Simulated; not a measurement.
NiH2O2 in space group P-3m1 (No. 164; Ni on 1a, H on 2d, O on 2d) at seven volumes, plane-wave PAW LDA, shape and atoms relaxed at each. One row is withheld.

```
V (Å³/atom)  P (GPa)  gap on the k-mesh (eV)
-----------  -------  ----------------------
6.290              ?                       ?
6.497           6.55                    0.94
6.704           2.87                    0.92
6.912           0.00                    0.91
7.119          -2.14                    0.90
7.327          -3.73                    0.88
7.534          -4.74                    0.86
```

Question: Fit the shown pressures and predict the withheld one.

Answer: P = (3/2)B₀(x^(7/2) − x^(5/2))[1 + (3/4)(B′ − 4)(x − 1)] with x = (V₀/V)^(2/3). Least squares on the six rows gives V₀ = 6.911 Å³/atom, B₀ = 81.8 GPa, B′ = 8.70. At V = 6.290, x = 1.0648 and P = 11.42 GPa. The run itself gave 11.13 GPa.

Question: Do the same for the gap.

Answer: A parabola in y = ln(V/V₀) gives E_g = 0.91 + (-0.5)y + (-1)y² eV; at y = -0.0942 that is 0.95 eV. The run gave 0.95 eV.

The workflow started from a Materials Project entry (that database holds measured and hypothetical structures alike); the Crystallography Open Database copy checked does not list it. Whether it is the stable phase at ambient conditions was not checked. The cell was relaxed with LDA under the symmetry of its start, as lowered by the spin order; whether a distortion lowers the energy is not shown. The final state is antiferromagnetic, chosen from 5 collinear starts compared on coarse meshes (ties went to the first, and starts can fall back to one state), not a proven ground state. No Hubbard U is applied. A crystal of weakly bound layers computed without a dispersion correction: the cell and the soft elastic constants depend strongly on that.

Potentials: the later of the program's two PAW sets.
